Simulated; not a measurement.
Property card for LiBeSb

LiBeSb:
```yaml
crystal:
  lattice:
    - [4.16137, 0.00000, 0.00000]
    - [-2.08069, 3.60385, 0.00000]
    - [0.00000, 0.00000, 6.77125]
  atoms:
    - { symbol: Li, position: [0.00000, 0.00000, 0.65457] }
    - { symbol: Li, position: [0.00000, 0.00000, 0.15457] }
    - { symbol: Be, position: [0.66667, 0.33333, 0.50600] }
    - { symbol: Be, position: [0.33333, 0.66667, 0.00600] }
    - { symbol: Sb, position: [0.66667, 0.33333, 0.88944] }
    - { symbol: Sb, position: [0.33333, 0.66667, 0.38944] }
```

Space group P6_3mc (No. 186); conventional cell a = b = 4.1614 Å, c = 6.7712 Å, α = β = 90.00°, γ = 120.00°.

Method: the unnamed program at the r²SCAN level (PAW). Geometry: relaxed at this level of theory. Other levels are named where they apply.

Cell and energy:

- Volume per atom: 16.92 Å³
- Density: 4.50 g/cm³
- Formation energy from the elements (no fitted shifts): -0.33 eV/atom

Electronic structure:

- Band gap: 1.13 eV (indirect)
- Valence-band maximum: at Γ
- Conduction-band minimum: at M (3 equivalent valleys)
- Smallest direct gap on the standard path: 1.51 eV
- Electron effective mass: 0.14, 1.4, 1.5 mₑ (principal values)
- Weight of the conduction-edge state by species (Voronoi cells): Be 42 %, Li 33 %, Sb 26 %
- Hole effective mass: 0.081, 0.92, 0.92 mₑ (principal values)
- Weight of the valence-edge state by species (Voronoi cells): Sb 63 %, Be 24 %, Li 13 %
- HSE06 gap on the r²SCAN cell: 1.34 eV
- Gap with spin–orbit coupling: 0.94 eV

Mechanics:

- Bulk modulus (Birch–Murnaghan fit) = 58.0 GPa
- Pressure derivative B′ = 4.0
- Elastic constants (relaxed ions, GPa) = C11 = 133, C12 = 30.6, C13 = 17.6, C33 = 127, C44 = 47.0
- Mechanical stability = stable (all eigenvalues of C positive)
- Hill bulk and shear moduli = 58.2 and 50.7 GPa
- Young's modulus = 118 GPa
- Poisson's ratio = 0.16
- Debye temperature from the elastic constants = 428 K
- Piezoelectric stress constants (proper, relaxed ions, C/m²) = e31 = e32 = 0.31, e33 = -0.77

Phonons:

* **Highest zone-centre frequency (without LO–TO term)**: 457 cm⁻¹
* **Zone-centre stability**: no imaginary mode at Γ

Charges:

* **Bader charges**: Li +0.88, Be +1.34, Sb -2.22 e

The first step of the workflow began from a Materials Project structure, measured or hypothetical; the Crystallography Open Database files this formula in space group No. 186, but the cells were not matched. Its standing as an ambient phase is unchecked. The r²SCAN relaxation kept the symmetry of its start. The references are the lowest solids computed at this level, not always the standard phases. Scalar-relativistic: spin–orbit coupling is off unless named, which matters more the heavier the elements.

Potentials: the later of the program's two PAW sets.
